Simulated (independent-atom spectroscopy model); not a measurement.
K₂NaPrCl₆: ion backscattering

Material: K₂NaPrCl₆, density 2.292 g/cm³ (from a DFT-relaxed cell). Simulated ion backscattering from a thin film (Rutherford cross sections with L'Ecuyer screening, mean atomic weights, no energy loss or resonances); ideal resolution, and atoms about as light as the ion give no peak.

Conditions: 1.5 MeV ⁴He ions, scattering angle 150°.

```
energy (keV)  assignment  relative intensity  kinematic factor  cross section (b/sr)
         778          Na                 3.3            0.5185                 0.303
         982          Cl                49.4            0.6549                 0.746
        1022           K                20.6            0.6815                 0.935
        1349          Pr               100.0            0.8994                  9.06
```

Problem. How do the shares of the listed intensity compare with the atomic fractions?

Solution. Pr: 57.7 % of the intensity, 10.0 % of the atoms; Cl: 28.5 % of the intensity, 60.0 % of the atoms; K: 11.9 % of the intensity, 20.0 % of the atoms; Na: 1.9 % of the intensity, 10.0 % of the atoms. The Rutherford cross section grows roughly as Z².
